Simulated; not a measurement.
Input and command of a calculation (plane waves; scalar-relativistic PAW potentials unless the input names others):

```yaml
crystal:
  lattice:
    - [5.6845835804, 0.0, 0.0]
    - [-2.8422917902, 4.9229937905, 0.0]
    - [0.0, 0.0, 3.5006832984]
  atoms:
    - { symbol: Sr, position: [0.3333333333, 0.6666666667, 0.5] }
    - { symbol: Sr, position: [0.6666666667, 0.3333333333, 0.5] }
    - { symbol: Al, position: [0.0, 0.0, 0.0] }
basis:
  ecutwfc: 420
kpoints:
  mp_grid: { grid: [12, 12, 14] }
hamiltonian:
  xc: pbe
  pseudopotentials: { kind: nc }
scf:
  occupations: { method: gaussian, width: 0.1 }
  max_iter: 75
output:
  forces: true
  eigenvalues: true
  stress: true
relax:
  adjacent_minimum: "off"
  f_tol: 0.01
  max_steps: 80
  cell: { stress_tol: 0.05 }
magnetization:
  spin_polarized: true
  spin_orbit: true
```

```bash
dft run input.yaml --threads 1 --pin off --max-ram 2560MiB --backend cpu --events-out ev --progress --plain --runs-dir out
```

Question: What will the program do with this input?

Answer: The program refuses it, because of spin-orbit coupling on scalar files and without noncollinear: true (magnetization: not typed → {"spin_polarized": true, "spin_orbit": true}; hamiltonian.pseudopotentials: not typed → {"kind": "nc"}). Without those keys it is accepted.

Abridged log:
```
Error: 2 input errors — fix all and re-run
  1. inconsistent input (magnetization.spin_orbit, magnetization.noncollinear): true requires noncollinear: true — spin–orbit coupling acts on 2-spinor wavefunctions; set both flags
  2. inconsistent input (magnetization.spin_orbit, hamiltonian.pseudopotentials.kind): true requires a fully-relativistic hamiltonian.pseudopotentials.kind (nc_fr or paw_fr), or kind: all_electron without datasets and paw, which then solves Dirac's equation on LAPW. paw_fr resolves this project's PAW files (source: dft) by j as it reads them
```